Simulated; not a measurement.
Co$_{3}$Si:
```xyz
8
Lattice="4.8916 0.0000 0.0000 -2.4458 4.2362 0.0000 0.0000 0.0000 3.9090" Properties=species:S:1:pos:R:3 pbc="T T T"
Co     0.0000     1.4104     2.9318
Co     2.4458     2.8259     0.9773
Co     3.6702     0.7052     0.9773
Co    -1.2244     3.5310     2.9318
Co     1.2244     3.5310     2.9318
Co     1.2214     0.7052     0.9773
Si     2.4458     1.4121     2.9318
Si     0.0000     2.8241     0.9773
```

Relaxed with r²SCAN. Special points in fractions of this cell's reciprocal vectors: Γ (0.000, 0.000, 0.000); M (0.500, 0.000, 0.000); K (0.333, 0.333, 0.000); A (0.000, 0.000, 0.500); L (0.500, 0.000, 0.500); H (0.333, 0.333, 0.500).

Question: List the band energies nearest the Fermi level at these points for r²SCAN (plane waves, PAW).

Answer: In eV from the Fermi level; about four levels below and three above (degenerate sets whole), none deeper than 8.9 eV; points with the same levels are listed once.

```json
[
 {"k": "Γ", "below": "-0.56 -0.56 -0.52 -0.52 -0.39", "above": "0.48 0.66 0.68"},
 {"k": "M", "below": "-0.68 -0.60 -0.44 -0.35", "above": "0.47 0.51 1.28"},
 {"k": "K", "below": "-0.54 -0.54 -0.51 -0.09 -0.09", "above": "0.49 2.61 2.89 2.89"},
 {"k": "A", "below": "-0.44 -0.44 -0.44 -0.44 -0.08 -0.08", "above": "0.60 0.60 0.68 0.68 0.68 0.68"},
 {"k": "L", "below": "-0.42 -0.42 -0.03 -0.03", "above": "0.35 0.35 0.96 0.96"},
 {"k": "H", "below": "-0.50 -0.50 -0.12 -0.12", "above": "0.34 0.34 0.35 0.35"}
]
```

Space group P6_3/mmc. The workflow started from a Materials Project entry (that database holds measured and hypothetical structures alike); the Crystallography Open Database copy checked does not list it. Whether it is the stable phase at ambient conditions was not checked. The r²SCAN relaxation kept the symmetry of its start; its stability against distortions is not shown here. The run is not spin-polarised: these are the levels of the non-magnetic state. No magnetic order was tried, though so cobalt-rich a compound is likely to be ferromagnetic, which would split and shift the d levels near the Fermi level.

Potentials: the later of the program's two PAW sets.
